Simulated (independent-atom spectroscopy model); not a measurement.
## X-ray reflectivity of V / SiO₂

Calculated: specular X-ray reflectivity by Parratt recursion with Névot-Croce roughness and Henke factors; no beam divergence or background; θ is the grazing angle of incidence, not 2θ. Photon energy 10000 eV; layers from the top.

| layer | density (g/cm³) | thickness (nm) | roughness of its top (nm) |
| --- | --- | --- | --- |
| V | 5.83 | 3.06 | 0.35 |
| SiO₂ | 2.2 | substrate | 0.63 |

(θ (°), log₁₀ R): (0.100, -0.02), (0.150, -0.05), (0.200, -0.57), (0.250, -0.91), (0.300, -1.15), (0.350, -1.35), (0.400, -1.53), (0.450, -1.70), (0.500, -1.86), (0.550, -2.03), (0.600, -2.19), (0.650, -2.36), (0.700, -2.53), (0.750, -2.70), (0.800, -2.89), (0.850, -3.08), (0.900, -3.28), (0.950, -3.49), (1.000, -3.70), (1.050, -3.91), (1.100, -4.10), (1.150, -4.25), (1.200, -4.35), (1.250, -4.40), (1.300, -4.42), (1.350, -4.43), (1.400, -4.44), (1.450, -4.46), (1.500, -4.50), (1.550, -4.54), (1.600, -4.59), (1.650, -4.66), (1.700, -4.73), (1.750, -4.81), (1.800, -4.90), (1.850, -5.00), (1.900, -5.10), (1.950, -5.20), (2.000, -5.30), (2.050, -5.40)

The reflectivity stays below one half from 0.2° on. Away from its ends the grid shows no minima deeper than 0.02 in log₁₀ R, and log₁₀ R is -5.4 at 2.05°.
